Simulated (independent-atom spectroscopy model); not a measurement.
Calculated for a thin film: kinematic factor at the mean atomic weight, Rutherford cross section in the laboratory frame with L'Ecuyer screening, area = atoms × cross section. Energy loss, isotope splitting and nuclear resonances are left out, resolution is ideal, and atoms about as light as the ion give no peak. Conditions: 2 MeV ⁷Li ions, scattering angle 170°.

**Question.** Every element of the compound shows at least one peak. Which elements are present, and in what ratio?

```csv
energy (keV),relative intensity
695,29.6
1242,50.9
1461,100.0
```

In this model the signal per atom, relative to the largest, is 0.0987 for the peak at 695, 0.509 for the peak at 1242, 1.00 for the peak at 1461.

**Answer.** YAl₃Ni. Assignments: 695 Al, 1242 Ni, 1461 Y. Intensity over signal per atom gives Al 29.6/0.0987 ≈ 300, Ni 50.9/0.509 ≈ 100, Y 100.0/1.00 ≈ 100, in the ratio 3 : 1 : 1.
